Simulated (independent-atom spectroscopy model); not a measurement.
## X-ray reflectivity of LiF / SiC

Model calculation of the specular X-ray reflectivity by Parratt recursion with Névot-Croce roughness and Henke factors; no beam divergence or background; θ is the grazing angle of incidence, not 2θ. Photon energy 8047.8 eV; layers from the top.

| layer | density (g/cm³) | thickness (nm) | roughness of its top (nm) |
| --- | --- | --- | --- |
| LiF | 2.64 | 54.5 | 0.22 |
| SiC | 3.21 | substrate | 0.72 |

```csv
θ (°),log₁₀ R
0.07,0.00
0.09,0.00
0.11,0.00
0.13,0.00
0.15,0.00
0.17,0.00
0.19,-0.01
0.21,-0.01
0.23,-0.04
0.25,-0.07
0.27,-0.64
0.29,-1.00
0.31,-1.87
0.33,-1.26
0.35,-1.71
0.37,-2.18
0.39,-1.72
0.41,-1.94
0.43,-2.59
0.45,-2.16
0.47,-2.12
0.49,-2.59
0.51,-2.71
0.53,-2.38
0.55,-2.53
0.57,-3.03
0.59,-2.82
0.61,-2.64
0.63,-2.89
0.65,-3.29
0.67,-2.98
0.69,-2.89
0.71,-3.19
0.73,-3.45
0.75,-3.15
0.77,-3.12
0.79,-3.45
0.81,-3.60
0.83,-3.32
0.85,-3.33
0.87,-3.66
0.89,-3.73
0.91,-3.48
0.93,-3.52
0.95,-3.84
0.97,-3.86
0.99,-3.64
1.01,-3.70
1.03,-4.00
1.05,-3.98
```

The reflectivity stays below one half from 0.27° on. Away from its ends the grid shows 10 minima deeper than 0.02 in log₁₀ R, and log₁₀ R is -4.0 at 1.05°.
